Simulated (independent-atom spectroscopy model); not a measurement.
## X-ray reflectivity of Pd / MgO

Calculated: specular X-ray reflectivity by Parratt recursion with Névot-Croce roughness and Henke factors; no beam divergence or background; θ is the grazing angle of incidence, not 2θ. Photon energy 17479.3 eV; layers from the top.

```tsv
layer	density (g/cm³)	thickness (nm)	roughness of its top (nm)
Pd	10.99	34.6	0.75
MgO	3.58	substrate	0.95
```

```
θ (°)  log₁₀ R
 0.06    -0.01
 0.07    -0.01
 0.08    -0.01
 0.09    -0.01
  0.1    -0.01
 0.11    -0.01
 0.12    -0.02
 0.13    -0.02
 0.14    -0.02
 0.15    -0.02
 0.16    -0.03
 0.17    -0.03
 0.18    -0.04
 0.19    -0.05
  0.2    -0.10
 0.21    -0.61
 0.22    -0.50
 0.23    -1.00
 0.24    -1.22
 0.25    -0.91
 0.26    -1.26
 0.27    -2.07
 0.28    -1.45
 0.29    -1.34
  0.3    -1.68
 0.31    -2.46
 0.32    -1.99
 0.33    -1.72
 0.34    -1.85
 0.35    -2.37
 0.36    -2.78
 0.37    -2.25
 0.38    -2.10
 0.39    -2.27
  0.4    -2.78
 0.41    -3.10
 0.42    -2.62
 0.43    -2.46
 0.44    -2.59
 0.45    -3.02
 0.46    -3.45
 0.47    -3.05
 0.48    -2.83
 0.49    -2.88
  0.5    -3.20
 0.51    -3.70
 0.52    -3.52
 0.53    -3.22
 0.54    -3.18
 0.55    -3.38
```

The reflectivity stays below one half from 0.21° on. Away from its ends the grid shows 8 minima deeper than 0.02 in log₁₀ R, and log₁₀ R is -3.4 at 0.55°.
